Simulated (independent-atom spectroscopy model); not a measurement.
Tb₅Sb₃: neutron scattering length density

Material: Tb₅Sb₃, density 8.676 g/cm³ (from a DFT-relaxed cell). Calculated from tabulated bound coherent scattering lengths (real part) and cross sections, with absorption scaled as 1/v; nuclear scattering only.

Wavelength 0.5 Å.

```
Scattering length density                                : 2.41 × 10⁻⁶ Å⁻²
Critical q                                               : 0.0110 Å⁻¹
Absorption coefficient                                   : 0.165 cm⁻¹
Incoherent coefficient                                   : 9.01e-05 cm⁻¹
N × coherent cross section (no crystal structure)        : 0.207 cm⁻¹
1/e length, absorption and incoherent                    : 60.6 mm
X-ray scattering length density at Cu Kα (rₑNΣf₁, Henke) : 54.9 × 10⁻⁶ Å⁻²
```
